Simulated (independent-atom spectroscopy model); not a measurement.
Ion backscattering of TbHoAl₄

Material: TbHoAl₄, density 5.98 g/cm³ (from a DFT-relaxed cell). Calculated for a thin film: kinematic factor at the mean atomic weight, Rutherford cross section in the laboratory frame with L'Ecuyer screening, area = atoms × cross section. Energy loss, isotope splitting and nuclear resonances are left out, resolution is ideal, and atoms about as light as the ion give no peak.

Input settings:

```yaml
task: "rbs"
elements: ["Tb", "Ho", "Al"]
counts: [1, 1, 4]
density: 5.98   # g/cm^3
ion: "He"
ion_energy: 1.0   # MeV
scattering_angle: 165   # deg
```

Conditions: 1 MeV ⁴He ions, scattering angle 165°.

| energy (keV) | assignment | relative intensity | kinematic factor | cross section (b/sr) |
| --- | --- | --- | --- | --- |
| 556 | Al | 14.8 | 0.5556 | 0.866 |
| 906 | Tb | 94.2 | 0.9057 | 22.0 |
| 909 | Ho | 100.0 | 0.9090 | 23.4 |

Q: How do the shares of the listed intensity compare with the atomic fractions?

A: Ho: 47.8 % of the intensity, 16.7 % of the atoms; Tb: 45.1 % of the intensity, 16.7 % of the atoms; Al: 7.1 % of the intensity, 66.7 % of the atoms. The Rutherford cross section grows roughly as Z².
